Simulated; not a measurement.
Y2C:
```
CELL_PARAMETERS angstrom
      3.57401     0.00000     0.00000
     -1.78701     3.09519     0.00000
      0.00000     0.00000    32.00000
ATOMIC_POSITIONS crystal
  Y  0.66667 0.33333 0.45821
  C  0.00000 0.00000 0.50000
  Y  0.33333 0.66667 0.54179
```
Free-standing layer in the xy plane with vacuum along z and no interaction between images.

Relaxed with r²SCAN+D4. Special points in fractions of this cell's reciprocal vectors: Γ (0.000, 0.000, 0.000); M (0.500, 0.000, 0.000); K (0.333, 0.333, 0.000).

Question: List the band energies nearest the Fermi level at these points for r²SCAN+D4 (plane waves, PAW).

Answer: In eV from the Fermi level; about four levels below and three above (degenerate sets whole), none deeper than 8.9 eV; points with the same levels are listed once.

| k | below | above |
|---|---|---|
| Γ ↑ | -1.71 -1.71 -1.16 -0.22 | 1.51 2.24 2.24 |
| M ↑ | -3.47 -1.90 -1.54 -0.66 | 0.72 0.73 2.80 |
| K ↑ | -2.52 -2.52 -1.77 | 0.30 0.30 1.08 |
| Γ ↓ | -1.71 -1.71 -1.19 -0.44 | 1.67 2.30 2.30 |
| M ↓ | -3.37 -1.91 -1.61 -0.38 | 0.96 1.00 2.66 |
| K ↓ | -2.49 -2.49 -1.84 | 0.58 1.15 1.15 |

Space group P-3m1 (1T M2X-type). The layer was typed in or built on a layer type; whether it exists free-standing was not checked. Symmetry was held in the r²SCAN+D4 relaxation; its stability against distortions is not shown here. The run is spin-polarised and keeps a small net moment of 0.15 μB per cell, with the two Y moments parallel; this magnetic state was not proven the lowest. Other orbital occupations within this spin state were not tried. Scalar-relativistic: spin–orbit coupling is off unless named, which matters more the heavier the elements.

Potentials: the later of the program's two PAW sets.
